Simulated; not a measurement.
## How much do the gradients of Y₁₀Al₃Ru depend on the method?

Cell: a refined structure from the COD, its atoms then relaxed with PBE in this cell.

Space group P6_3/mmc (No. 194); a = 9.5888, c = 9.5942 Å, γ = 120.00°.

| site | Wyckoff | site symmetry | x | y | z |
| --- | --- | --- | --- | --- | --- |
| Y1 | 12k | .m. | 0.2075 | 0.4149 | 0.0595 |
| Y13 | 6h | mm2 | 0.5405 | 0.0810 | 0.2500 |
| Y19 | 2a | -3m. | 0.0000 | 0.0000 | 0.0000 |
| Al | 6h | mm2 | 0.2257 | 0.1128 | 0.2500 |
| Ru | 2c | -6m2 | 0.3333 | 0.6667 | 0.2500 |

One atom of each set is listed.

First run. Level of theory: DFT, PBE, plane waves and PAW, scalar-relativistic, 420 eV cutoff, Γ-centred 4×4×4 k-points, Fermi–Dirac smearing 0.05 eV.

| site | V_zz (10²¹ V/m²) | η |
| --- | --- | --- |
| Y1 | -5.09 | 0.13 |
| Y13 | 1.60 | 0.25 |
| Y19 | -3.59 | 0.00 |
| Al | -1.42 | 0.59 |
| Ru | 7.94 | 0.00 |

Second run. The same atoms and settings, except that the functional is r2SCAN and the cutoff is 500 eV.

(1) Given the first result, estimate the second.

Answers

(1) 

```json
{"site": "Y1", "V_zz": "-5.06", "η": "0.17", "change of V_zz": "+0.03"}
{"site": "Y13", "V_zz": "1.70", "η": "0.01", "change of V_zz": "+0.10"}
{"site": "Y19", "V_zz": "-3.89", "η": "0.00", "change of V_zz": "-0.30"}
{"site": "Al", "V_zz": "-1.42", "η": "0.71", "change of V_zz": "0.00"}
{"site": "Ru", "V_zz": "10.25", "η": "0.00", "change of V_zz": "+2.31"}
```

The largest change of V_zz is on Ru, from 7.94 to 10.25. In per cent, |V_zz| changes by -1 to +8 on Y, +29 on Ru (all sites that start above 2). Where |V_zz| stays above 0.1, η moves most on Y13, from 0.25 to 0.01.

With no gap above 0.1 eV, as in a metal, the gradients can converge slowly in k. Without spin–orbit coupling (the program notes it for Ru and Y) the gradients can shift by some per cent, and by up to a factor of two, as the program warns.
For the first run: With these PAW files V_zz is typically within 2 to 3 % of all-electron values, but misses above 10 % occur on Ru.
For the second run: With these PAW files V_zz is typically within 2 to 3 % of all-electron values, but misses above 10 % occur on Al, Ru.

Timing: of two timed runs behind this (inputs of 28 atoms), the shorter took 2.9 min of wall time and the longer 3 min, on 2 threads of Arm Neoverse V1. Launch command: `dft run input.yaml --threads 2 --pin off --max-ram 5120MiB --backend cpu --events-out ev --progress --plain --runs-dir out`. The hosts were shared with other jobs. The program was a development build.
